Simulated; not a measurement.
K3MnCrO8 in space group R3m (No. 160; Pearson symbol hR13) under volume change, plane-wave PAW r²SCAN, shape and atoms relaxed at each volume.

| V (Å³/atom) | E − E(relaxed) (meV/atom) | P (GPa) | gap on the k-mesh (eV) |
|---|---|---|---|
| 14.165 | 15.0 | 3.84 | 1.02 |
| 14.632 | 6.1 | 2.28 | 1.04 |
| 15.099 | 1.4 | 1.01 | 1.05 |
| 15.566 | 0.0 | -0.01 | 1.07 |
| 16.033 | 1.3 | -0.84 | 1.09 |
| 16.500 | 4.7 | -1.50 | 1.11 |
| 16.967 | 9.9 | -2.02 | 1.14 |

Task: What does a third-order Birch–Murnaghan fit give for V₀, B₀ and B′?

Result: V₀ = 15.56 Å³/atom, B₀ = 30.6 GPa, B′ = 6.2.

Task: How does the gap respond to pressure near equilibrium?

Result: dE_g/d ln V ≈ 0.6 eV, so dE_g/dP = −(dE_g/d ln V)/B₀ ≈ -21 meV/GPa (for the gap sampled on this mesh).

The first step of the workflow began from a Materials Project structure, measured or hypothetical; the Crystallography Open Database copy checked does not list it. Its standing as an ambient phase is unchecked. The cell was relaxed with r²SCAN under the symmetry of its start; its stability against distortions is not shown here. No spin polarisation was allowed. No Hubbard U is applied.

Potentials: the later of the program's two PAW sets.
